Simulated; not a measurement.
KBRu: competing structures

Level of theory: DFT PBE, scalar-relativistic, plane waves, PAW. All cells share a 420 eV cutoff and Γ-centred k meshes spaced at most about 0.3 Å⁻¹ (about 0.25 or finer for metals, 2π included). Spin is collinear in cells that carry moments; the others ran without spin or lost their moments.

The zero of energy is the elements' standard structures at the same level; no fitted shifts are applied.

All energies are static (0 K, no zero-point motion). Only the structures computed here compete, so a lower one can exist. For metals, differences of a few meV/atom aren't resolved. Another magnetic order may lie lower.

Invented guesses were relaxed alike, and ends that match in structure, energy and magnetic state were merged. ΔE counts from the first row. Coordination counts B atoms around K and Ru (those within 1.25 times the shortest such distance or 1.15 times the sum of covalent radii, 1.27 where that leaves under three; the shortest distance is added where it exceeds 1.18 times the sum of covalent radii). The ends were matched against large subsets of the Crystallography Open Database and the Materials Project, so a missing match doesn't prove that a structure is unreported.

```csv
#,reached from,type and space group,atoms,Å³/atom,coordination,ΔE (meV/atom),gap on mesh (eV),moments,in databases
1,random cell,P4/mmm (No. 123),3,18.0,"K 8 from 3.7 Å, Ru 4",0,0.00,none,no match
2,BaZnSi type (P6_3/mmc),P6_3/mmc (No. 194),6,19.6,"K 6 from 3.4 Å, Ru 3",100,0.00,none,no match
3,CaBeSi type (P-6m2),P-6m2 (No. 187),3,19.6,"K 6 from 3.4 Å, Ru 3",101,0.00,none,no match
4,random cell,P4/mmm (No. 123),3,23.9,"K 4, Ru 2",964,0.00,"parallel, 0.5 μB",no match
5,random cell,P4/mmm (No. 123),3,35.3,"K 2, Ru 8 from 4.2 Å",3199,0.00,"opposed, unequal moments (Ru +2.4, B -0.4 μB)",no match
```

The lowest: Space group P4/mmm (No. 123), tetragonal, a = 3.008 Å, c = 5.961 Å. Around K lie 2 Ru at 2.98 Å, 4 K at 3.01 Å, 8 B at 3.66 Å, 8 Ru at 4.23 Å and 4 K at 4.25 Å; B is surrounded by 4 Ru at 2.13 Å; around Ru lie 4 B at 2.13 Å, 2 K at 2.98 Å and 4 Ru at 3.01 Å. Its energy over the elements is +0.30 eV/atom. The separate elements lie lower, so it is unstable against them. An observed structure of this formula, if there is one, may be missing.

```xyz
3
Lattice="3.0080 0.0000 0.0000 0.0000 3.0080 0.0000 0.0000 0.0000 5.9609" Properties=species:S:1:pos:R:3 pbc="T T T"
K     1.5040    1.5040    2.9804
B     0.0000    0.0000    0.0000
Ru    1.5040    1.5040    0.0000
```

The second: Space group P6_3/mmc (No. 194), hexagonal, a = 3.486 Å, c = 11.159 Å. K is surrounded by 6 B at 3.44 Å, 6 Ru at 3.44 Å and 6 K at 3.49 Å; B has 3 Ru at 2.01 Å and 6 K at 3.44 Å; Ru has 3 B at 2.01 Å, 6 K at 3.44 Å and 6 Ru at 3.49 Å. Counting B atoms around K and Ru, the first has K 8 from 3.7 Å, Ru 4 and the second has K 6 from 3.4 Å, Ru 3. Cells relaxed within their symmetry can be saddle points.

```
CELL_PARAMETERS angstrom
3.48605 0.00000 0.00000
-1.74302 3.01901 0.00000
0.00000 0.00000 11.15886
ATOMIC_POSITIONS crystal
K 0.00000 0.00000 0.00000
K 0.00000 0.00000 0.50000
B 0.33333 0.66667 0.25000
B 0.66667 0.33333 0.75000
Ru 0.33333 0.66667 0.75000
Ru 0.66667 0.33333 0.25000
```

Some types were kept out of the candidates beforehand, so the set may lack a known form.
